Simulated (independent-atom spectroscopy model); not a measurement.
Simulated ion backscattering from a thin film (Rutherford cross sections with L'Ecuyer screening, mean atomic weights, no energy loss or resonances); ideal resolution, and atoms about as light as the ion give no peak. Conditions: 2 MeV ⁴He ions, scattering angle 170°.

**Question.** Which composition gives this spectrum?

```
energy (keV)  relative intensity
        1635                23.7
        1825               100.0
```

In this model the signal per atom, relative to the largest, is 0.237 for the peak at 1635, 1.00 for the peak at 1825.

A. Yb₂Se
B. YbSe
C. YbSe₂
D. Yb₂Se₃

**Answer.** B. Assignments: 1635 Se, 1825 Yb. Intensity over signal per atom gives Se 23.7/0.237 ≈ 100, Yb 100.0/1.00 ≈ 100, in the ratio 1 : 1.
